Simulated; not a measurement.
MgO:
```
MgO
1.0
    0.00000     2.08032     2.08032
    2.08032     0.00000     2.08032
    2.08032     2.08032     0.00000
Mg O
1 1
Direct
  0.00000   0.00000   0.00000
  0.50000   0.50000   0.50000
```

Relaxed with LDA. Special points in fractions of this cell's reciprocal vectors: Γ (0.000, 0.000, 0.000); X (0.500, 0.000, 0.500); U (0.625, 0.250, 0.625); K (0.375, 0.375, 0.750); L (0.500, 0.500, 0.500); W (0.500, 0.250, 0.750).

**Question.** List the band energies nearest the valence-band maximum at these points for the unnamed program at the LDA level (PAW).

**Answer.** In eV from the valence-band maximum; the three highest valence levels and at most the lowest conduction level; … stands for higher levels left out; points with the same levels are listed once.

| k | below | above |
|---|---|---|
| Γ | 0.00 0.00 0.00 | 5.03 … |
| X | -4.26 -1.41 -1.41 | 8.97 … |
| U | -3.66 -2.85 -1.21 | 10.07 … |
| L | -4.85 -0.70 -0.70 | 7.98 … |
| W | -3.10 -3.10 -1.87 | … |

Space group Fm-3m (rock salt). The LDA relaxation kept the symmetry of its start.

Potentials: the earlier of the program's two PAW sets. The files were generated under PBE; for other functionals the program regenerates the frozen cores, and for LDA and PBEsol the local potential too.
